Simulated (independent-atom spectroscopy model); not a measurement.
Peak areas are calculated for a homogeneous solid (computed cross sections, dipole angular factors, TPP-2M paths, tabulated binding energies of the elements, no chemical shifts). The TPP-2M gap parameter is set to 0, which shortens the paths if the solid is an insulator. The tabulated P 2p energy lies about 5 eV above that of elemental phosphorus, near the values of phosphates. At this photon energy non-dipole terms are ignored and TPP-2M is extrapolated. Listed are full shells bound by more than 14 eV, with kinetic energy above 150 eV and area above 1 % of the strongest (a doublet is listed only if both partners pass the cuts on binding and kinetic energy, and then whole if its stronger partner passes 1 %); Auger lines and the 2s levels of N, O and F are left out, and shallow levels are bands in real solids. Conditions: photon energy 2984.3 eV, 45° between source and analyser; density 3.088 g/cm³.

Q: Which composition gives this spectrum?

```
binding energy (eV)  relative intensity
               15.3                 2.5
               16.3                 1.4
               30.5                 1.9
               49.3                 1.1
               88.6                 2.9
              112.0                 7.7
              113.0                 5.3
              135.3                 2.7
              136.2                 1.4
              189.3                 6.5
              239.1                23.3
              248.7                12.5
              326.7                13.1
              532.0                40.5
             1303.0                34.4
             1804.0               100.0
             1864.0                51.4
             2065.0                30.2
             2145.5                42.7
```

In this model the signal per atom, relative to the largest, is 1.00 for the peak at 1804.0, 0.344 for the peak at 1303.0, 0.427 for the peak at 2145.5, 0.101 for the peak at 532.0.

A. Rb₂Mg₃P₂O₄
B. RbMgPO₄
C. Rb₂Mg₂PO₂
D. Rb₂Mg₃PO₂

A: B. Assignments: 15.3 Rb 4p3/2, 16.3 Rb 4p1/2, 30.5 Rb 4s, 49.3 Mg 2p, 88.6 Mg 2s, 112.0 Rb 3d5/2, 113.0 Rb 3d3/2, 135.3 P 2p3/2, 136.2 P 2p1/2, 189.3 P 2s, 239.1 Rb 3p3/2, 248.7 Rb 3p1/2, 326.7 Rb 3s, 532.0 O 1s, 1303.0 Mg 1s, 1804.0 Rb 2p3/2, 1864.0 Rb 2p1/2, 2065.0 Rb 2s, 2145.5 P 1s. Intensity over signal per atom gives Rb 100.0/1.00 ≈ 100, Mg 34.4/0.344 ≈ 100, P 42.7/0.427 ≈ 100, O 40.5/0.101 ≈ 400, in the ratio 1 : 1 : 1 : 4.
